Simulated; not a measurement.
CaO (rock salt, space group No. 225) under volume change, DFT-r²SCAN with PAW potentials, scaled uniformly.

| V (Å³/atom) | E − E(relaxed) (meV/atom) | P (GPa) | gap on the k-mesh (eV) |
|---|---|---|---|
| 12.544 | 48.2 | 13.54 | 4.15 |
| 12.957 | 20.2 | 8.28 | 4.17 |
| 13.371 | 4.8 | 3.81 | 4.19 |
| 13.784 | 0.0 | 0.00 | 4.20 |
| 14.198 | ? | ? | ? |
| 14.611 | ? | ? | ? |
| 15.025 | 35.0 | -8.36 | 4.20 |

Q: Fill in the missing entries.

A: 
- 14.611, E − E(relaxed) (meV/atom): 16.3
- 14.611, P (GPa): -6.01
- 14.611, gap on the k-mesh (eV): 4.20
- 14.198, E − E(relaxed) (meV/atom): 4.3
- 14.198, P (GPa): -3.24
- 14.198, gap on the k-mesh (eV): 4.20

Q: What does a third-order Birch–Murnaghan fit give for V₀, B₀ and B′?

A: V₀ = 13.78 Å³/atom, B₀ = 117 GPa, B′ = 4.3.

Space group Fm-3m (rock salt). The r²SCAN relaxation kept the symmetry of its start; phonons on a q-mesh show no instability.

Potentials: the earlier of the program's two PAW sets. The files were generated under PBE; for other functionals the program regenerates the frozen cores, and for LDA and PBEsol the local potential too.
